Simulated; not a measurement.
The relaxed structure here is a generated cell of W2C: the first start was made by a random draw of sites in a space group, and the end was not matched to a known phase here, so it may be hypothetical.

One stationary structure of W2C. These are PBEsol (plane waves to 420 eV, PAW, scalar-relativistic) values and carry that method's errors.

```xyz
3
Lattice="1.5644 -4.9444 0.0000 1.5644 4.9444 0.0000 0.0000 0.0000 2.8871" Properties=species:S:1:pos:R:3 pbc="T T T"
C      1.5644     0.0000     1.4436
W      1.5644     1.4426     0.0000
W      1.5644    -1.4426     0.0000
```

Problem. Find the space group and the Wyckoff positions (tolerance 0.01 Å).

Solution. Space group Cmmm (No. 65); a = 3.129 Å, b = 9.889 Å, c = 2.887 Å, α = β = γ = 90.00°

| atom | site | symmetry | x | y | z |
|---|---|---|---|---|---|
| C | 2c | mmm | 0.0000 | 0.5000 | 0.5000 |
| W | 4i | m2m | 0.0000 | 0.3541 | 0.0000 |

Problem. Give the shortest distances between elements (the closest pairs, up to four, under 3.6 Å).

Solution. C–W 2.04 Å; W–W 2.59 Å; C–C 2.89 Å.

- Volume per atom: 14.89 Å³
- Density: 14.12 g/cm³
- Band gap: zero (metallic)
- Density of states at the Fermi level: about 0.56 states/eV/atom (0.05 eV Fermi–Dirac broadening, 16×16×16 k-mesh)

No spin polarisation in the result.

The run could not lose the symmetry of its start, so the end can be a saddle point.
